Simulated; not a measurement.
# Th3Au in the antiAuCu3 structure

The computed numbers are results of PBEsol, scalar-relativistic (no spin polarisation) in a plane-wave PAW code at 420 eV, 8×8×8 k-mesh, Gaussian smearing of 0.05 eV; PAW files: the program's generated set soft_2.

```
Th Au
1.0
     4.77429    0.00000    0.00000
     0.00000    4.77429    0.00000
     0.00000    0.00000    4.77429
Th Au
3 1
Direct
  0.00000 0.50000 0.50000
  0.50000 0.50000 0.00000
  0.50000 0.00000 0.50000
  0.00000 0.00000 0.00000
```

The start was a prototype's sites filled with these elements, not a measured cell.

The cell has space group Pm-3m (read at 0.01 Å). In it the stress is -0.05, -0.05, -0.05, 0.00, 0.00, 0.00 GPa and the largest force component 0.000 eV/Å. Each change below starts from this cell, without further relaxation. Stress is in GPa, positive in compression, in the order xx, yy, zz, yz, xz, xy; energies are counted from the cell above and are free energies with the smearing's entropy, which match forces and stress in a metal.

Question: What happens when atom 2 (Th) is moved by 0.05 Å along z?

Answer: The energy changes by 7.2 meV per cell, and the force on it along the shift is -0.290 eV/Å (−F/u = 5.80 eV/Å²). Stress: -0.03, -0.03, -0.05, 0.00, 0.00, 0.00.
| atom | Fx (eV/Å) | Fy | Fz |
| --- | --- | --- | --- |
| Th1 | 0.000 | 0.000 | 0.139 |
| Th2 | 0.000 | 0.000 | -0.290 |
| Th3 | 0.000 | 0.000 | 0.139 |
| Au4 | 0.000 | 0.000 | 0.012 |
In a harmonic crystal the energy would rise by −½F·u = ½ × 5.80 × 0.05² eV = 7.2 meV, which matches.

Question: What stress follows from an engineering strain of -2 % in yz, atoms carried along?

Answer: -0.04, -0.03, -0.03, 0.78, 0.00, 0.00 GPa; the energy changes by 5.4 meV per cell.
The change of the stress over the strain gives a clamped-atom stiffness of about 39 GPa for this component.
In a harmonic crystal the energy would rise by V(½Cε² − σ₀ε), with σ₀ the stress of the unstrained cell, = 5.3 meV, which matches.

These numbers lack spin–orbit coupling.

Time and hardware: 3 timed runs behind this (PBEsol single point; inputs of 4 atoms) took 12 to 17 s of wall time each, on 4 threads (processor not recorded). The program was a development build.
